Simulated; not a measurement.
Te$_{2}$W in space group P6_3/mmc (No. 194; Te on 4f, W on 2d), the unnamed program at the r²SCAN+D4 level (PAW), all energies at zero smearing, with the estimated change up to a 700 eV cutoff added, with one set of potentials and settings (totals compare only within such a set). Cell of 6 atoms (4 Te, 2 W): -48775.482 eV.

```json
[
 {"element": "Te", "reference phase": "P3_121, 3 atoms in the cell", "E (eV/atom)": "-6994.9777"},
 {"element": "W", "reference phase": "Im-3m, 1 atoms in the cell", "E (eV/atom)": "-10397.5157"}
]
```

Formation energy per atom, worked out: (-48775.482 − 4×(-6994.9777) − 2×(-10397.5157))/6 = -0.090 eV/atom (-9 kJ per mol of atoms), at 0 K, without zero-point energy or fitted corrections.

The first step of the workflow began from a Materials Project structure, measured or hypothetical; the Crystallography Open Database copy checked does not list it. COD files the formula under space group No. 31. Its standing as an ambient phase is unchecked. The r²SCAN+D4 relaxation kept the symmetry of its start; its stability against distortions is not shown here. The run is not spin-polarised. The references are the lowest solids computed at this level, not always the standard phases. Scalar-relativistic: spin–orbit coupling is off unless named, which matters more the heavier the elements.

Potentials: the later of the program's two PAW sets.
